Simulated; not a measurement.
# Is this Na2CdH4 stable against decomposition?

The calculation used DFT PBE, scalar-relativistic, plane waves, PAW. Settings: cutoff 420 eV, Γ-centred meshes spaced at most about 0.3 Å⁻¹ (2π included), Gaussian smearing. No spin polarisation.

Energies over the elements count from the elements' standard structures at the same level (H₂ as a molecule), with no fitted energy shifts.

Temperature and zero-point effects are left out. With hydrogen, zero-point motion can shift formation energies by some tens of meV/atom.

The competitors are the elements and 3 reference phases of this chemical system (from databases or known types: Na3Cd, NaCd3, NaH), relaxed at the same level; other known phases may be missing.

The candidate was reached from: random cell.

```yaml
crystal:
  lattice:
    - [0.00000, 3.69554, 3.69554]
    - [3.69554, 0.00000, 3.69554]
    - [3.69554, 3.69554, 0.00000]
  atoms:
    - { symbol: Na, position: [0.25000, 0.25000, 0.25000] }
    - { symbol: Na, position: [0.00000, 0.00000, 0.00000] }
    - { symbol: Cd, position: [0.50000, 0.50000, 0.50000] }
    - { symbol: H, position: [0.08389, 0.63870, 0.63870] }
    - { symbol: H, position: [0.63870, 0.08389, 0.63870] }
    - { symbol: H, position: [0.63870, 0.63870, 0.08389] }
    - { symbol: H, position: [0.63870, 0.63870, 0.63870] }
```

The lowest competing mixture at this composition:

```csv
phase,space group,source,share of atoms,ΔE_f (eV/atom)
Cd,-,element,0.1429,-0.0026
H₂ gas,-,element,0.2857,0.000
NaH,Fm-3m (No. 225),COD,0.5714,-0.196
```

The lowest database cell of Cd (-0.0026) lies slightly below the reference, hence the non-zero entry.

Task: What are the hull's energy here, the candidate's formation energy and its margin?

Result: The hull lies at -0.112 eV/atom, the weighted sum of the last column. The candidate has 0.174 eV/atom, which is 0.29 eV/atom above it. The candidate matches no cell in the subsets of the Crystallography Open Database and the Materials Project at hand. Such a cell could exist only far from equilibrium.
